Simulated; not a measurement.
Total density of states per atom from PBE in a plane-wave PAW code, in 0.25 eV bins, energy from the Fermi level:

(E (eV), states/eV/atom): (-7.85, 0.30); (-7.60, 0.29); (-7.35, 0.23); (-7.10, 0.21); (-6.85, 0.24); (-6.60, 0.41); (-6.35, 0.59); (-6.10, 0.56); (-5.85, 0.36); (-5.60, 0.17); (-5.35, 0.15); (-5.10, 0.10); (-4.85, 0.19); (-4.60, 0.48); (-4.35, 0.33); (-4.10, 0.13); (-3.85, 0.14); (-3.60, 0.22); (-3.35, 0.69); (-3.10, 0.46); (-2.85, 0.31); (-2.60, 0.34); (-2.35, 0.76); (-2.10, 0.55); (-1.85, 0.52); (-1.60, 0.59); (-1.35, 0.39); (-1.10, 0.42); (-0.85, 0.37); (-0.60, 0.34); (-0.35, 0.63); (-0.10, 0.40); (0.15, 0.38); (0.40, 0.43); (0.65, 0.25); (0.90, 0.25); (1.15, 0.28); (1.40, 0.43); (1.65, 0.33); (1.90, 0.23); (2.15, 0.06); (2.40, 0.00); (2.65, 0.00); (2.90, 0.01); (3.15, 0.30); (3.40, 0.57); (3.65, 1.44); (3.90, 0.46); (4.15, 0.60); (4.40, 0.51); (4.65, 0.25)

Task: Which compound is it?
(A) W2CCl2, M2XT2 MXene (hcp sites)-type layer
(B) Mo2CH2O2, M2XT2 MXene (fcc sites)-type layer
(C) W2CS2, M2XT2 MXene (fcc sites)-type layer
(D) CSi2, buckled pentagonal (penta-graphene)-type layer

Result: D, CSi2, buckled pentagonal (penta-graphene)-type layer

Space group P-42_1m (buckled pentagonal (penta-graphene)-type). The layer was typed in or built on a layer type; whether it exists free-standing was not checked. The PBE relaxation kept the symmetry of its start; whether a distortion lowers the energy is not shown.

Potentials: the later of the program's two PAW sets.
